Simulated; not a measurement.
A starting guess for As2Pt:

```xyz
12
Lattice="5.9665 0.0000 0.0000 0.0000 5.9665 0.0000 0.0000 0.0000 5.9665" Properties=species:S:1:pos:R:3 pbc="T T T"
Pt     0.0000     0.0000     0.0000
Pt     2.9832     0.0000     2.9832
Pt     2.9832     2.9832     0.0000
Pt     0.0000     2.9832     2.9832
As     2.2852     2.2852     2.2852
As     0.6981     3.6813     5.2684
As     5.2684     0.6981     3.6813
As     3.6813     5.2684     0.6981
As     3.6813     3.6813     3.6813
As     5.2684     2.2852     0.6981
As     0.6981     5.2684     2.2852
As     2.2852     0.6981     5.2684
```

What pressure and largest force component does LDA (plane waves, PAW) find here?

-1.9 GPa and 0.03 eV/Å.

Cell and atoms are relaxed under the start's symmetry. What changes?

The volume shrinks by 1.1 % and the energy changes by -1 meV/atom; space group Pa-3. Structure at the end of this first relaxation, on a coarse k-mesh:
```xyz
12
Lattice="5.9436 0.0000 0.0000 0.0000 5.9436 0.0000 0.0000 0.0000 5.9436" Properties=species:S:1:pos:R:3 pbc="T T T"
Pt     0.0000     0.0000     0.0000
Pt     2.9718     0.0000     2.9718
Pt     2.9718     2.9718     0.0000
Pt     0.0000     2.9718     2.9718
As     2.2775     2.2775     2.2775
As     0.6943     3.6661     5.2493
As     5.2493     0.6943     3.6661
As     3.6661     5.2493     0.6943
As     3.6661     3.6661     3.6661
As     5.2493     2.2775     0.6943
As     0.6943     5.2493     2.2775
As     2.2775     0.6943     5.2493
```

The LDA relaxation kept the symmetry of its start. The run is not spin-polarised. Spin–orbit coupling is left out wherever it is not named.

Potentials: the later of the program's two PAW sets.
